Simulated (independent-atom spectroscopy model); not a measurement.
# AuCl: ion backscattering

Material: AuCl, density 7.505 g/cm³ (from a DFT-relaxed cell). Simulated ion backscattering from a thin film (Rutherford cross sections with L'Ecuyer screening, mean atomic weights, no energy loss or resonances); ideal resolution, and atoms about as light as the ion give no peak.

Conditions: 1 MeV ⁴He ions, scattering angle 170°.

| energy (keV) | assignment | relative intensity | kinematic factor | cross section (b/sr) |
| --- | --- | --- | --- | --- |
| 638 | Cl | 4.7 | 0.6375 | 1.48 |
| 922 | Au | 100.0 | 0.9225 | 31.7 |

Problem. How do the shares of the listed intensity compare with the atomic fractions?

Solution. Au: 95.6 % of the intensity, 50.0 % of the atoms; Cl: 4.4 % of the intensity, 50.0 % of the atoms. The Rutherford cross section grows roughly as Z².
